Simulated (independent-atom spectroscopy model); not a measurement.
**X-ray reflectivity of MgO / SrTiO₃ / SiO₂**

Model calculation of the specular X-ray reflectivity by Parratt recursion with Névot-Croce roughness and Henke factors; no beam divergence or background; θ is the grazing angle of incidence, not 2θ. Photon energy 6930.3 eV; layers from the top.

| layer | density (g/cm³) | thickness (nm) | roughness of its top (nm) |
| --- | --- | --- | --- |
| MgO | 3.38 | 3.23 | 0.25 |
| SrTiO₃ | 4.88 | 2.52 | 0.27 |
| SiO₂ | 2.2 | substrate | 0.78 |

(θ (°), log₁₀ R): (0.100, -0.01), (0.150, -0.01), (0.200, -0.02), (0.250, -0.08), (0.300, -0.51), (0.350, -0.75), (0.400, -0.96), (0.450, -1.16), (0.500, -1.37), (0.550, -1.58), (0.600, -1.80), (0.650, -2.03), (0.700, -2.30), (0.750, -2.60), (0.800, -2.95), (0.850, -3.41), (0.900, -4.06), (0.950, -4.65), (1.000, -4.12), (1.050, -3.76), (1.100, -3.57), (1.150, -3.47), (1.200, -3.42), (1.250, -3.41), (1.300, -3.43), (1.350, -3.47), (1.400, -3.53), (1.450, -3.60), (1.500, -3.69), (1.550, -3.78), (1.600, -3.89), (1.650, -3.99), (1.700, -4.10), (1.750, -4.19), (1.800, -4.28), (1.850, -4.36), (1.900, -4.43), (1.950, -4.49), (2.000, -4.55), (2.050, -4.62)

The reflectivity stays below one half from 0.3° on. Away from its ends the grid shows 1 minimum deeper than 0.02 in log₁₀ R, and log₁₀ R is -4.6 at 2.05°.
